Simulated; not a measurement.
Data:

InP:
```yaml
crystal:
  lattice:
    - [4.15222, 0.00000, 0.00000]
    - [-2.07611, 3.59592, 0.00000]
    - [0.00000, 0.00000, 13.59588]
  atoms:
    - { symbol: In, position: [0.66667, 0.33333, 0.00000] }
    - { symbol: P, position: [0.66667, 0.33333, 0.18771] }
    - { symbol: In, position: [0.00000, 0.00000, 0.25012] }
    - { symbol: P, position: [0.00000, 0.00000, 0.43718] }
    - { symbol: In, position: [0.33333, 0.66667, 0.50000] }
    - { symbol: P, position: [0.33333, 0.66667, 0.68771] }
    - { symbol: In, position: [0.00000, 0.00000, 0.75012] }
    - { symbol: P, position: [0.00000, 0.00000, 0.93718] }
```

This is the PBEsol-relaxed structure. x, y and z are the axes in which the lattice vectors are written.

### Question
All from plane-wave PAW PBEsol, unless another level is named. Estimate the formation energy from the elements (no fitted shifts).

### Answer
-20 kJ/mol of atoms.

### Question
Next, the hole effective mass, band 2 of 2 at the edge?

### Answer
0.048 along x, 0.99 along z (mₑ).

### Question
And the weight of the valence-edge state by species (Voronoi cells)?

### Answer
P 82 %, In 18 %.

### Question
What about the weight of the conduction-edge state by species (Voronoi cells)?

### Answer
In 55 %, P 45 %.

Space group P6_3mc. The start of the workflow was typed in or built on a structure type; the Crystallography Open Database copy checked does not list it. It is not the phase usual at ambient conditions (space group No. 216). The cell was relaxed with PBEsol under the symmetry of its start; its stability against distortions is not shown here. The references are the lowest solids computed at this level, not always the standard phases. Scalar-relativistic: spin–orbit coupling is off unless named, which matters more the heavier the elements.

Potentials: the later of the program's two PAW sets.

Edges and masses are those of Kohn–Sham bands, whose gap is no quasiparticle gap.
